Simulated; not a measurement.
## Ga2SeS: zone-centre modes

Level of theory: DFT PBE+D3(BJ), scalar-relativistic, plane waves, PAW. Cutoff 420 eV, Γ-centred 12×12×2 k-points, Gaussian smearing of 0.05 eV. No spin polarisation.

The starting cell (relaxed at this level; it needn't be the usual structure):

```
Ga Se S
1.0
     3.68108    0.00000    0.00000
    -1.84054    3.18791    0.00000
     0.00000    0.00000   15.69342
Ga Se S
4 2 2
Direct
  0.33333 0.66667 0.32062
  0.66667 0.33333 0.67938
  0.66667 0.33333 0.83520
  0.33333 0.66667 0.16480
  0.66667 0.33333 0.39830
  0.33333 0.66667 0.60170
  0.33333 0.66667 0.90172
  0.66667 0.33333 0.09828
```

Harmonic modes by finite displacements of 0.02 Å, without the LO–TO term.

Q: At this geometry, is the structure stable against these modes?

A: Yes: no mode is imaginary beyond 10 cm⁻¹, and only the three translations lie near zero.

Q: List the wavenumbers in cm⁻¹.

A: 0, 0, 0, 20, 20, 41, 60, 60, 63, 63, 148, 156, 211, 211, 212, 212, 269, 271, 271, 272, 272, 279, 330, 335.

Cost: 1 run of about 11 core-minutes, on Arm Neoverse V1 (shared hosts).